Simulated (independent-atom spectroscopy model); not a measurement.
Simulated without chemical shifts from Dirac-Slater cross sections, dipole angular factors and TPP-2M paths; analyser transmission is flat. The TPP-2M gap parameter is set to 0, which shortens the paths if the solid is an insulator. At this photon energy non-dipole terms are ignored and TPP-2M is extrapolated. Listed are full shells bound by more than 14 eV, with kinetic energy above 150 eV and area above 1 % of the strongest (a doublet is listed only if both partners pass the cuts on binding and kinetic energy, and then whole if its stronger partner passes 1 %); Auger lines and the 2s levels of N, O and F are left out, and shallow levels are bands in real solids. Conditions: photon energy 9251.7 eV, 90° between source and analyser; density 7.847 g/cm³.

Problem. Which composition gives this spectrum?

```
binding energy (eV)  relative intensity
               66.2                 1.3
               68.0                0.73
               74.1                 2.3
              110.8                 4.1
              141.2                 3.4
              146.2                 1.9
              204.7                 7.1
              574.1                 4.1
              583.8                 2.2
              696.0                15.9
              852.7                 9.6
              870.0                 5.2
             1008.6                25.7
             1323.6                22.4
             1359.1                12.4
             1527.0                40.5
             5989.0               100.0
             8333.0                61.6
```

In this model the signal per atom, relative to the largest, is 0.616 for the peak at 8333.0, 1.00 for the peak at 5989.0, 0.405 for the peak at 1527.0.

A. Cr₂Ni₂As
B. Cr₂Ni₃As₃
C. CrNiAs
D. Cr₂Ni₃As

Solution. C. Assignments: 66.2 Ni 3p3/2, 68.0 Ni 3p1/2, 74.1 Cr 3s, 110.8 Ni 3s, 141.2 As 3p3/2, 146.2 As 3p1/2, 204.7 As 3s, 574.1 Cr 2p3/2, 583.8 Cr 2p1/2, 696.0 Cr 2s, 852.7 Ni 2p3/2, 870.0 Ni 2p1/2, 1008.6 Ni 2s, 1323.6 As 2p3/2, 1359.1 As 2p1/2, 1527.0 As 2s, 5989.0 Cr 1s, 8333.0 Ni 1s. Intensity over signal per atom gives Ni 61.6/0.616 ≈ 100, Cr 100.0/1.00 ≈ 100, As 40.5/0.405 ≈ 100, in the ratio 1 : 1 : 1.
